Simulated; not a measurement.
**Property card for WC2**

WC2:
```cif
data_C4W2
_chemical_formula_sum 'W2 C4'
_space_group_name_H-M_alt 'P63/mmc'
_space_group_IT_number 194
_space_group_name_Hall '-P 6c 2c'
_cell_length_a 3.25354
_cell_length_b 3.25354
_cell_length_c 9.38797
_cell_angle_alpha 90.000
_cell_angle_beta 90.000
_cell_angle_gamma 120.000
loop_
_atom_site_label
_atom_site_type_symbol
_atom_site_symmetry_multiplicity
_atom_site_Wyckoff_symbol
_atom_site_fract_x
_atom_site_fract_y
_atom_site_fract_z
_atom_site_occupancy
W1 W 2 c 0.33333 0.66667 0.25000 1
C1 C 4 f 0.66667 0.33333 0.15981 1
```

Space group P6_3/mmc (No. 194); conventional cell a = b = 3.254 Å, c = 9.388 Å, α = β = 90.00°, γ = 120.00°.

Method: r²SCAN+D4 in a plane-wave PAW code. Structure relaxed to zero pressure with the same functional. Other levels are named where they apply.

### Cell and energy

- Volume per atom = 14.34 Å³
- Density = 8.02 g/cm³
- Formation energy from the elements (no fitted shifts) = 1.30 eV/atom

### Electronic structure

- Electronic character: metallic (no gap)
- Density of states at the Fermi level: 0.15 states/eV per atom (mean over ±0.08 eV)
- Gap with spin–orbit coupling: none (metallic)

### Mechanics

- Bulk modulus (Birch–Murnaghan fit): 27.6 GPa
- Pressure derivative B′: 12.0

### Charges

* **Bader charges**: W +1.97, C -0.99 e

The start of the workflow was typed in or built on a structure type; neither database checked (COD, Materials Project) lists it. Whether it is the stable phase at ambient conditions was not checked. The r²SCAN+D4 relaxation kept the symmetry of its start; whether a distortion lowers the energy is not shown. No spin polarisation was allowed. Its formation energy is positive at this level, so the cell may be metastable or incomplete. The references are the lowest solids computed at this level, not always the standard phases. Scalar-relativistic: spin–orbit coupling is off unless named, which matters more the heavier the elements.

Potentials: the earlier of the program's two PAW sets. The files were generated under PBE; for other functionals the program regenerates the frozen cores, and for LDA and PBEsol the local potential too.
